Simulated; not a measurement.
Relaxed-ion elastic tensor of TiO$_{2}$ (anatase, I4_1/amd) in GPa (Voigt order), PBEsol (plane waves, PAW); density 3.91 g/cm³, 11.32 Å³ per atom.

```
 356   157   151   0.0   0.0   0.0
 157   356   151   0.0   0.0   0.0
 151   151   195   0.0   0.0   0.0
 0.0   0.0   0.0  46.5   0.0   0.0
 0.0   0.0   0.0   0.0  46.5   0.0
 0.0   0.0   0.0   0.0   0.0  60.4
```

### Question
Is the crystal mechanically stable?

### Answer
Yes: the smallest eigenvalue of C is 46.5 GPa.

### Question
Work out the Voigt, Reuss and Hill averages.

### Answer
K_V = 203, K_R = 182, K_H = 192; G_V = 60.7, G_R = 54.4, G_H = 57.6 GPa.

### Question
Give Young's modulus, Poisson's ratio, Pugh's ratio and the universal anisotropy index.

### Answer
E = 9KG/(3K + G) = 157 GPa; ν = 0.36; K/G = 3.34 (ductile by the Pugh limit of 1.75); A_U = 5G_V/G_R + K_V/K_R − 6 = 0.69.

### Question
Estimate the sound speeds and the Debye temperature.

### Answer
v_l = √((K + 4G/3)/ρ) = 8300 m/s, v_t = √(G/ρ) = 3840 m/s, mean 4320 m/s; Θ = (h/k)(3n/4πV)^(1/3) v_m = 573 K.

### Question
How much does each axis shrink under pressure?

### Answer
Linear compressibilities β_i = Σ_j S_ij (j = 1 to 3): x 0.81, y 0.81, z 3.9 per TPa.

The cell was relaxed with PBEsol under the symmetry of its start. No spin polarisation was allowed.

Potentials: the earlier of the program's two PAW sets. The files were generated under PBE; for other functionals the program regenerates the frozen cores, and for LDA and PBEsol the local potential too.
